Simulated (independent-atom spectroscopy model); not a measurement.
Calculated thin-foil intensities (RBEB ionisation, xraylib yields and rates) for an ideal detector. Only a fixed set of main lines is modelled (Kα, Kβ; from Sc Lℓ, Lη, Lα, Lβ1-4,6,15, Lγ1-3; from Gd Mα and Mβ, which are rough), and Siegbahn partners within 80 eV are merged at their weighted mean. Lines under 0.5 % are left out. Conditions: 200 keV beam, spectrum up to 40 keV.

Question: Which composition gives this spectrum?

```tsv
energy (keV)	relative intensity
2.195	77.2
2.281	41.2
2.767	3.7
2.957	1.1
3.133	100.0
3.317	38.7
3.389	9.8
3.430	0.72
3.528	10.1
3.718	4.0
3.951	1.8
8.722	2.5
9.899	5.1
9.989	44.7
11.481	0.62
11.561	2.3
11.824	17.5
11.923	9.4
11.992	2.6
13.830	3.5
14.158	0.58
14.262	0.71
22.984	11.1
23.174	20.8
26.083	5.7
26.644	1.0
```

In this model the signal per atom, relative to the largest, is 1.00 for the peak at 2.195, 0.648 for the peak at 3.133.

A. CdHg₂
B. CdHg₃
C. Cd₂Hg
D. Cd₃Hg

Answer: C. Assignments: 2.195 Hg Mα1,2, 2.281 Hg Mβ, 2.767 Cd Lℓ, 2.957 Cd Lη, 3.133 Cd Lα1,2, 3.317 Cd Lβ1, 3.389 Cd Lβ3,4, 3.430 Cd Lβ6, 3.528 Cd Lβ2,15, 3.718 Cd Lγ1, 3.951 Cd Lγ2,3, 8.722 Hg Lℓ, 9.899 Hg Lα2, 9.989 Hg Lα1, 11.481 Hg Lβ6, 11.561 Hg Lβ4, 11.824 Hg Lβ1, 11.923 Hg Lβ2,15, 11.992 Hg Lβ3, 13.830 Hg Lγ1, 14.158 Hg Lγ2, 14.262 Hg Lγ3, 22.984 Cd Kα2, 23.174 Cd Kα1, 26.083 Cd Kβ1,3, 26.644 Cd Kβ2. Intensity over signal per atom gives Hg 77.2/1.00 ≈ 77, Cd 100.0/0.648 ≈ 150, in the ratio 1 : 2.
